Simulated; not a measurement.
A geometry of BaS₂ away from equilibrium: step 2 of the relaxation of a relaxed BaS2 cell, doubled along one cell vector, shaken by Gaussian noise of σ = 0.08 Å a coordinate. Computed with PBE (plane waves to 420 eV, PAW, scalar-relativistic). Γ-centred k-mesh 3×4×3 on the run's cell (coarser than for final values), Fermi–Dirac smearing 0.05 eV.

```
CELL_PARAMETERS angstrom
     10.06739     0.03672     0.00048
      0.02067     5.59481    -0.00107
      0.00043    -0.00170     8.92637
ATOMIC_POSITIONS crystal
  Ba 0.24842 0.01790 0.00379
  Ba 0.75050 0.98358 0.00779
  S  0.99373 0.30212 0.99335
  S  0.50436 0.31457 0.01481
  S  0.00806 0.69923 0.01268
  S  0.49424 0.68372 0.98372
```

What forces act on the atoms (eV/Å)?


```json
[
 {"atom": "Ba1", "Fx": "0.31", "Fy": "0.04", "Fz": "-0.01"},
 {"atom": "Ba2", "Fx": "-0.25", "Fy": "-0.06", "Fz": "-0.01"},
 {"atom": "S3", "Fx": "-0.07", "Fy": "1.32", "Fz": "-0.05"},
 {"atom": "S4", "Fx": "0.08", "Fy": "-0.29", "Fz": "0.19"},
 {"atom": "S5", "Fx": "-0.04", "Fy": "-1.33", "Fz": "0.05"},
 {"atom": "S6", "Fx": "-0.02", "Fy": "0.33", "Fz": "-0.16"}
]
```

What is the pressure?

-0.3 GPa, compression positive.

The relaxed cell holds bonded S–S pairs (2.14 Å). No spin polarisation in the result. Without a van der Waals term the distances between weakly bound units are poorly fixed.

The end of the path is a generated cell of BaS2: the first start was made by a random draw of sites in a space group, and the end was not matched to a known phase here, so it may be hypothetical.
